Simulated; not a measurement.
A relaxation computed with an electronic-structure code, from input to last step.

```yaml
crystal:
  lattice:
    - [-2.0559871504, 2.0559871504, 7.2306461054]
    - [2.0559871504, -2.0559871504, 7.2306461054]
    - [2.0559871504, 2.0559871504, -7.2306461054]
  atoms:
    - { symbol: Mg, position: [0.5, 0.0, 0.5] }
    - { symbol: Mg, position: [0.0, 0.5, 0.5] }
    - { symbol: Mg, position: [0.325816599, 0.325816599, 0.0] }
    - { symbol: Mg, position: [0.674183401, 0.674183401, 0.0] }
    - { symbol: As, position: [0.1363658761, 0.1363658761, 0.0] }
    - { symbol: As, position: [0.8636341239, 0.8636341239, 0.0] }
basis:
  ecutwfc: 420
kpoints:
  mp_grid: { grid: [12, 12, 12] }
hamiltonian:
  xc: pbesol
scf:
  occupations: { method: gaussian, width: 0.1 }
output:
  forces: true
  stress: true
  eigenvalues: true
relax:
  adjacent_minimum: "off"
  f_tol: 0.01
  max_steps: 60
  cell: { stress_tol: 0.1 }
```

```bash
dft run input.yaml --threads 1 --pin off --max-ram 2560MiB --backend cpu --events-out ev --progress --plain --runs-dir out
```

The calculation used DFT PBEsol, scalar-relativistic, plane waves, PAW.

Of 6 frames 5 are shown, positions in Å and forces in eV/Å; the SCF threshold varies from step to step. Steps run on the plane waves of an earlier cell, with a Pulay correction in the pressure. The basis is chosen afresh for the last frame, the zero of the energies, and at times for earlier ones too; energy and pressure can step there, also at an unchanged geometry. Where two frames share a geometry here, they differ by under 2 meV/atom and 0.3 GPa.

```xyz
6
Lattice="-2.0560 2.0560 7.2306 2.0560 -2.0560 7.2306 2.0560 2.0560 -7.2306" Properties=species:S:1:pos:R:3:forces:R:3 pbc="T T T" step=1 free_energy_over_end_meV_per_atom=8.73 pressure_GPa=-2.28
Mg    0.0000    2.0560    0.0000    0.0000    0.0000    0.0000
Mg    2.0560    0.0000    0.0000    0.0000    0.0000    0.0000
Mg    0.0000    0.0000    4.7117    0.0000    0.0000    0.0293
Mg    0.0000    0.0000    9.7496    0.0000    0.0000   -0.0293
As    0.0000    0.0000    1.9720    0.0000    0.0000    0.1228
As    0.0000    0.0000   12.4893    0.0000    0.0000   -0.1228
6
Lattice="-2.0342 2.0342 7.0066 2.0342 -2.0342 7.0066 2.0342 2.0342 -7.0066" Properties=species:S:1:pos:R:3:forces:R:3 pbc="T T T" step=2 free_energy_over_end_meV_per_atom=0.70 pressure_GPa=0.57
Mg    0.0000    2.0342    0.0000    0.0000    0.0000    0.0000
Mg    2.0342    0.0000    0.0000    0.0000    0.0000    0.0000
Mg    0.0000    0.0000    4.6155    0.0000    0.0000   -0.0927
Mg    0.0000    0.0000    9.3976    0.0000    0.0000    0.0927
As    0.0000    0.0000    1.9417    0.0000    0.0000   -0.0243
As    0.0000    0.0000   12.0715    0.0000    0.0000    0.0243
6
Lattice="-2.0409 2.0409 7.0294 2.0409 -2.0409 7.0294 2.0409 2.0409 -7.0294" Properties=species:S:1:pos:R:3:forces:R:3 pbc="T T T" step=3 free_energy_over_end_meV_per_atom=-0.01 pressure_GPa=0.04
Mg    0.0000    2.0409    0.0000    0.0000    0.0000    0.0000
Mg    2.0409    0.0000    0.0000    0.0000    0.0000    0.0000
Mg    0.0000    0.0000    4.6079    0.0000    0.0000   -0.0046
Mg    0.0000    0.0000    9.4509    0.0000    0.0000    0.0046
As    0.0000    0.0000    1.9366    0.0000    0.0000    0.0240
As    0.0000    0.0000   12.1222    0.0000    0.0000   -0.0240
6
Lattice="-2.0462 2.0462 7.0117 2.0462 -2.0462 7.0117 2.0462 2.0462 -7.0117" Properties=species:S:1:pos:R:3:forces:R:3 pbc="T T T" step=4 free_energy_over_end_meV_per_atom=-0.02 pressure_GPa=-0.10
Mg    0.0000    2.0462    0.0000    0.0000    0.0000    0.0000
Mg    2.0462    0.0000    0.0000    0.0000    0.0000    0.0000
Mg    0.0000    0.0000    4.6017    0.0000    0.0000   -0.0126
Mg    0.0000    0.0000    9.4217    0.0000    0.0000    0.0126
As    0.0000    0.0000    1.9358    0.0000    0.0000   -0.0129
As    0.0000    0.0000   12.0876    0.0000    0.0000    0.0129
6
Lattice="-2.0437 2.0437 7.0149 2.0437 -2.0437 7.0149 2.0437 2.0437 -7.0149" Properties=species:S:1:pos:R:3:forces:R:3 pbc="T T T" step=6 free_energy_over_end_meV_per_atom=0.00 pressure_GPa=0.02
Mg    0.0000    2.0437    0.0000    0.0000    0.0000    0.0000
Mg    2.0437    0.0000    0.0000    0.0000    0.0000    0.0000
Mg    0.0000    0.0000    4.5991    0.0000    0.0000    0.0040
Mg    0.0000    0.0000    9.4306    0.0000    0.0000   -0.0040
As    0.0000    0.0000    1.9345    0.0000    0.0000    0.0015
As    0.0000    0.0000   12.0952    0.0000    0.0000   -0.0015
```

It took 5.3 min on 1 thread of Arm Neoverse V1, on a shared host, peak memory 0.78 GiB.